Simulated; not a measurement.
PmMg:
```
PmMg
1.0
    3.91675     0.00000     0.00000
    0.00000     3.91675     0.00000
    0.00000     0.00000     3.91675
Pm Mg
1 1
Direct
  0.50000   0.50000   0.50000
  0.00000   0.00000   0.00000
```
The run started spin-polarised and ended ferromagnetic.

Relaxed with r²SCAN.

### Question
Which orbitals make up the states near the Fermi level in r²SCAN in a plane-wave PAW code?

### Answer
Within 0.5 eV of the Fermi level: Pm 4f 62 %, Pm 5d 29 %, outside the projected shells 5 %. Projections are on Löwdin-orthogonalised atomic valence shells; empty p or d shells of many metals are not among them.

### Question
Tabulate the density of states.

### Answer
States/eV per cell of 2 atoms, in 0.25 eV bins, energy from the Fermi level.

```
E (eV)  total  Pm 4f  Pm 5d  Pm 6s
------  -----  -----  -----  -----
-5.85    0.00   0.00   0.00   0.00
-5.60    0.03   0.00   0.00   0.02
-5.35    0.07   0.00   0.00   0.05
-5.10    0.12   0.00   0.00   0.07
-4.85    0.19   0.00   0.01   0.11
-4.60    0.25   0.00   0.01   0.14
-4.35    0.31   0.00   0.02   0.16
-4.10    0.36   0.00   0.04   0.17
-3.85    0.43   0.00   0.06   0.19
-3.60    0.51   0.00   0.09   0.20
-3.35    0.62   0.01   0.15   0.20
-3.10    0.87   0.04   0.27   0.20
-2.85    1.67   0.33   0.66   0.15
-2.60   10.38   9.19   0.55   0.15
-2.35    7.50   6.24   0.69   0.06
-2.10    0.69   0.07   0.40   0.06
-1.85    0.54   0.02   0.32   0.09
-1.60    0.62   0.02   0.36   0.14
-1.35    1.08   0.04   0.70   0.22
-1.10    1.54   0.07   1.04   0.27
-0.85    1.45   0.08   1.02   0.19
-0.60    2.19   0.15   1.59   0.23
-0.35    2.80   0.56   1.72   0.18
-0.10    1.95   0.80   0.89   0.07
0.15     9.21   7.92   1.05   0.07
0.40     4.10   2.23   1.46   0.01
0.65     1.84   0.25   1.18   0.01
0.90     1.51   0.16   1.11   0.03
1.15     1.48   0.12   1.13   0.11
1.40     1.16   0.09   0.86   0.13
1.65     2.22   0.35   1.47   0.22
1.90     5.15   2.36   2.22   0.26
2.15    10.50   7.94   2.01   0.16
2.40     4.63   1.52   2.41   0.17
2.65     3.61   1.43   1.56   0.10
2.90     7.89   6.27   1.17   0.05
3.15     6.35   4.97   1.05   0.04
3.40     3.68   1.75   1.47   0.12
3.65     1.95   0.38   1.14   0.05
3.90     1.20   0.15   0.73   0.03
4.15     0.84   0.09   0.45   0.02
4.40     0.70   0.03   0.38   0.04
4.65     0.95   0.03   0.38   0.07
```

Space group Pm-3m (CsCl type). The workflow started from a Materials Project entry (that database holds measured and hypothetical structures alike); the Crystallography Open Database copy checked does not list it. Whether it is the stable phase at ambient conditions was not checked. Symmetry was held in the r²SCAN relaxation; whether a distortion lowers the energy is not shown. Magnetic state: ferromagnetic, chosen from 3 collinear starts compared on coarse meshes (ties went to the first, and starts can fall back to one state), not a proven ground state. The 4f shell is in the valence, and the state reached may lie above the lowest one. Other orbital occupations within this spin state were not tried. No Hubbard U is applied, and semilocal functionals such as r²SCAN tend to put partly filled 4f shells at the Fermi level, where localised 4f electrons would not be expected: the large 4f weight there is the functional's result, not a established property of the compound. Scalar-relativistic: spin–orbit coupling is off unless named, which matters more the heavier the elements.

Potentials: the later of the program's two PAW sets.
